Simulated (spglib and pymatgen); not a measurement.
# Cs2O in R-3m

Space group R-3m, hexagonal axes (No. 166); a = b = 4.198 Å, c = 20.094 Å, α = β = 90.00°, γ = 120.00°

```
atom  site  symmetry       x       y       z
----  ----  --------  ------  ------  ------
Cs      6c        3m  0.0000  0.0000  0.2579
O       3a       -3m  0.0000  0.0000  0.0000
```

Problem. List all atoms of the conventional cell.

Solution. 9 atoms, in fractional coordinates:

```tsv
atom	x	y	z
Cs	0.0000	0.0000	0.2579
Cs	0.0000	0.0000	0.7421
Cs	0.3333	0.6667	0.4088
Cs	0.3333	0.6667	0.9246
Cs	0.6667	0.3333	0.0754
Cs	0.6667	0.3333	0.5912
O	0.0000	0.0000	0.0000
O	0.3333	0.6667	0.6667
O	0.6667	0.3333	0.3333
```

Structure: Materials Project mp-7988, relaxed with DFT. Analysis: spglib and pymatgen, 0.01 Å.
